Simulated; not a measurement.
Total density of states per atom from r²SCAN+D4 (plane waves, PAW), in 0.25 eV bins, energy from the Fermi level:

```
E (eV) | states/eV/atom
    -7.85 | ######## 0.32
    -7.60 | ############# 0.57
    -7.35 | ############# 0.54
    -7.10 | ##### 0.20
    -6.85 | ########### 0.48
    -6.60 | ################ 0.68
    -6.35 | ############### 0.62
    -6.10 | ########## 0.44
    -5.85 | #################### 0.83
    -5.60 | ############################## 1.27
    -5.35 | ############ 0.52
    -5.10 | ############### 0.62
    -4.85 | ############## 0.59
    -4.60 | ########### 0.48
    -4.35 | ############### 0.65
    -4.10 | ######### 0.36
    -3.85 | ########## 0.44
    -3.60 | ################# 0.71
    -3.35 | ############ 0.52
    -3.10 | ######################### 1.08
    -2.85 | ############ 0.50
    -2.60 | ########### 0.46
    -2.35 | ################### 0.83
    -2.10 | ############## 0.61
    -1.85 | ###### 0.27
    -1.60 | ####### 0.31
    -1.35 | ############# 0.54
    -1.10 | ###### 0.25
    -0.85 | ######## 0.32
    -0.60 | ######### 0.37
    -0.35 | ########## 0.41
    -0.10 | ######### 0.37
     0.15 | ############## 0.61
     0.40 | ############ 0.53
     0.65 | ############# 0.54
     0.90 | ########### 0.45
     1.15 | ############# 0.57
     1.40 | ##################### 0.90
     1.65 | ######################## 1.03
     1.90 | ####################### 1.00
     2.15 | ######### 0.39
     2.40 | ######### 0.38
     2.65 | ###################### 0.92
     2.90 | ################### 0.82
     3.15 | ################# 0.70
     3.40 | ##################### 0.90
```

Task: Which compound is it?
(A) W2NS2, M2XT2 MXene (fcc sites)-type layer
(B) Ti2COS, Janus MXene-type layer
(C) W2CCl2, M2XT2 MXene (hcp sites)-type layer
(D) W2CTe2, M2XT2 MXene (hcp sites)-type layer

Result: D, W2CTe2, M2XT2 MXene (hcp sites)-type layer

Space group P-3m1 (M2XT2 MXene (hcp sites)-type). The layer was typed in or built on a layer type; whether it exists free-standing was not checked. The cell was relaxed with r²SCAN+D4 under the symmetry of its start; whether a distortion lowers the energy is not shown. No spin polarisation was allowed. Scalar-relativistic: spin–orbit coupling is off unless named, which matters more the heavier the elements.

Potentials: the later of the program's two PAW sets.
